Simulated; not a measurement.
RuSe₂:
```yaml
crystal:
  lattice:
    - [5.97084, 0.00000, 0.00000]
    - [0.00000, 5.97084, 0.00000]
    - [0.00000, 0.00000, 5.97084]
  atoms:
    - { symbol: Ru, position: [0.00000, 0.50000, 0.50000] }
    - { symbol: Ru, position: [0.50000, 0.50000, 0.00000] }
    - { symbol: Ru, position: [0.50000, 0.00000, 0.50000] }
    - { symbol: Ru, position: [0.00000, 0.00000, 0.00000] }
    - { symbol: Se, position: [0.38029, 0.11971, 0.88029] }
    - { symbol: Se, position: [0.61971, 0.88029, 0.11971] }
    - { symbol: Se, position: [0.11971, 0.88029, 0.38029] }
    - { symbol: Se, position: [0.88029, 0.11971, 0.61971] }
    - { symbol: Se, position: [0.88029, 0.38029, 0.11971] }
    - { symbol: Se, position: [0.11971, 0.61971, 0.88029] }
    - { symbol: Se, position: [0.61971, 0.61971, 0.61971] }
    - { symbol: Se, position: [0.38029, 0.38029, 0.38029] }
```

Relaxed with r²SCAN. Special points in fractions of this cell's reciprocal vectors: Γ (0.000, 0.000, 0.000); X (0.000, 0.500, 0.000); M (0.500, 0.500, 0.000); R (0.500, 0.500, 0.500); X1 (0.500, 0.000, 0.000).

Problem. List the band energies nearest the valence-band maximum at these points for r²SCAN in a plane-wave PAW code.

Solution. In eV from the valence-band maximum; about four levels below and three above (degenerate sets whole), none deeper than 8.9 eV; points with the same levels are listed once.

```
k                    below                above
-  -----------------------  -------------------
Γ  -0.38 -0.31 -0.31 -0.31  0.50 2.08 2.08 2.08
X  -0.21 -0.21 -0.03 -0.03  1.97 1.97 2.01 2.01
M  -0.16 -0.16 -0.16 -0.16  2.20 2.20 2.20 2.20
R  -0.72 -0.72 -0.72 -0.72  1.87 1.87 1.87 1.87
```

Space group Pa-3. The first step of the workflow began from a Materials Project structure, measured or hypothetical; the Crystallography Open Database files this formula in space group No. 205, but the cells were not matched. Whether it is the stable phase at ambient conditions was not checked. The cell was relaxed with r²SCAN under the symmetry of its start; its stability against distortions is not shown here. No spin polarisation was allowed. Scalar-relativistic: spin–orbit coupling is off unless named, which matters more the heavier the elements.

Potentials: the later of the program's two PAW sets.
